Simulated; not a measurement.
# GaN: computed property card

GaN:
```yaml
crystal:
  lattice:
    - [0.00000, 2.10995, 2.10995]
    - [2.10995, 0.00000, 2.10995]
    - [2.10995, 2.10995, 0.00000]
  atoms:
    - { symbol: Ga, position: [0.00000, 0.00000, 0.00000] }
    - { symbol: N, position: [0.50000, 0.50000, 0.50000] }
```

Space group Fm-3m (No. 225), rock salt; conventional cell a = 4.220 Å, b = 4.220 Å, c = 4.220 Å, α = 90.00°, β = 90.00°, γ = 90.00°.

Method: plane-wave PAW PBEsol. The cell and atoms are relaxed at this level. Other levels are named where they apply.

**Cell and energy**

```
Quantity                                                      Result
-----------------------------------------------------  -------------
Volume per atom                                              9.39 Å³
Density                                                   7.40 g/cm³
Formation energy from the elements (no fitted shifts)  -0.15 eV/atom
```

**Electronic structure**

```
Quantity                                                                           Result
------------------------------------------------  ---------------------------------------
Band gap                                                               0.54 eV (indirect)
Valence-band maximum                              on the K–Γ line, 53 % of the way from K
Conduction-band minimum                                       at X (3 equivalent valleys)
Smallest direct gap on the standard path                                          2.80 eV
Electron effective mass                            0.18, 0.18, 0.47 mₑ (principal values)
Electron effective mass with spin–orbit coupling   0.18, 0.18, 0.47 mₑ (principal values)
Hole effective mass                                  0.28, 1.1, 4.3 mₑ (principal values)
Hole effective mass with spin–orbit coupling         0.28, 1.1, 4.3 mₑ (principal values)
HSE06 gap on the PBEsol cell                                                      1.88 eV
Gap with spin–orbit coupling                                                      0.54 eV
```

**Mechanics**

```
Item                                                                          Result
--------------------------------------------  --------------------------------------
Bulk modulus (Birch–Murnaghan fit)                                           232 GPa
Pressure derivative B′                                                           4.6
Elastic constants (relaxed ions, GPa)                C11 = 360, C12 = 169, C44 = 216
Mechanical stability                          stable (all eigenvalues of C positive)
Hill bulk and shear moduli                                           233 and 156 GPa
Young's modulus                                                              382 GPa
Poisson's ratio                                                                 0.23
Debye temperature from the elastic constants                                   717 K
```

**Dielectric response**

```
Property                                                                Value
--------------------------------------------------------  -------------------
Electronic dielectric constant ε∞ (DFPT)                                 8.21
Static dielectric constant ε0 (ions relaxed, cell fixed)                 54.9
Born charges (a third of the trace)                       Ga +3.57, N -3.57 e
```

**Phonons**

```
Quantity                                                                   Value
--------------------------------------------------  ----------------------------
Highest zone-centre frequency (without LO–TO term)                      7.43 THz
Zone-centre stability                                     no imaginary mode at Γ
Dynamical stability on the path                     stable (no imaginary branch)
Zero-point energy                                                  59.3 meV/atom
Vibrational entropy at 300 K                             20.3 J/(K·mol of atoms)
```

This is a known high-pressure phase of the composition, computed here at zero pressure and temperature. The cell was relaxed with PBEsol under the symmetry of its start. The references are the lowest solids computed at this level, not always the standard phases (solids in place of the gases). Spin–orbit coupling is left out wherever it is not named.

Potentials: the earlier of the program's two PAW sets. The files were generated under PBE; for other functionals the program regenerates the frozen cores, and for LDA and PBEsol the local potential too.
